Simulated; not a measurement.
CoO:
```
CELL_PARAMETERS angstrom
      1.49761     0.86464     4.86788
     -1.49761     0.86464     4.86788
      0.00000    -1.72929     4.86788
ATOMIC_POSITIONS crystal
  Co 0.00000 0.00000 0.00000
  O  0.75000 0.75000 0.75000
  Co 0.50000 0.50000 0.50000
  O  0.25000 0.25000 0.25000
```
Starting moments (μB, in the order of the atoms Co O Co O): 2.6 0.0 -2.6 0.0.

Relaxed with r²SCAN. Independent-particle spectrum: no excitons, no local fields, no scissors shift; 0.1 eV broadening; ε₁ of the summed bands alone.

Question: Tabulate the dielectric function from the unnamed program at the r²SCAN level (PAW).

Answer: 

```
E (eV)  ε₁ xx  ε₂ xx  ε₁ zz  ε₂ zz
------  -----  -----  -----  -----
0.0      7.35   0.00   6.19   0.00
0.4      7.47   0.00   6.23   0.00
0.8      7.90   0.00   6.36   0.00
1.2      9.27   0.00   6.60   0.00
1.6      9.66   6.85   7.03   0.05
2.0      3.31   3.57   7.62   0.23
2.4      6.33   0.20   9.59   0.32
2.8      8.37   3.39   8.85   5.50
3.2      8.40   2.57   7.81   3.36
3.6      9.25   3.35   8.60   2.22
4.0      9.17  16.63  11.23  12.56
4.4     -3.45   7.14  -4.13   9.86
4.8      0.64   4.23   0.42   3.37
5.2      0.29   2.77   0.85   2.43
5.6      1.81   1.79   2.16   2.00
6.0      2.50   2.34   3.36   2.03
6.4      2.95   2.38   3.79   3.73
6.8      2.92   3.17   2.38   4.55
7.2      3.13   3.09   2.37   3.80
7.6      2.26   3.04   1.52   3.66
8.0      2.74   3.12   1.64   3.31
8.4      2.51   4.14   0.97   3.37
8.8      0.41   3.61   1.19   3.24
9.2      1.06   2.49   0.59   2.29
9.6      1.54   2.71   1.17   2.38
10.0     0.93   2.15   0.68   1.86
10.4     1.62   1.78   1.25   1.39
10.8     2.12   1.80   1.81   1.31
11.2     2.18   2.52   2.40   1.43
11.6     2.71   2.90   3.00   2.74
12.0     2.05   3.42   1.94   3.10
```

Question: From ε at 2.4 eV (xx: 6.33 + 0.20i), find n, k, the normal reflectivity and the absorption coefficient.

Answer: n = 2.52, k = 0.040, R = 19 %, α = 2kE/ħc = 9700 cm⁻¹.

With all bands, ε∞ without local fields is 7.64 (xx = yy), 6.48 (zz).

Space group R-3m (nearly rock salt). The cell lies within 0.08 Å of space group Fm-3m (rock salt), so the lower symmetry may be a remainder of the relaxation or due to the spin order. The r²SCAN relaxation kept the symmetry of its start, as lowered by the spin order. The final state is antiferromagnetic, chosen from 5 collinear starts compared on coarse meshes (ties went to the first, and starts can fall back to one state), not a proven ground state. Textbook magnetic order: antiferromagnetic. Other orbital occupations within this spin state were not tried. No Hubbard U is applied.

Potentials: the earlier of the program's two PAW sets. The files were generated under PBE; for other functionals the program regenerates the frozen cores, and for LDA and PBEsol the local potential too.
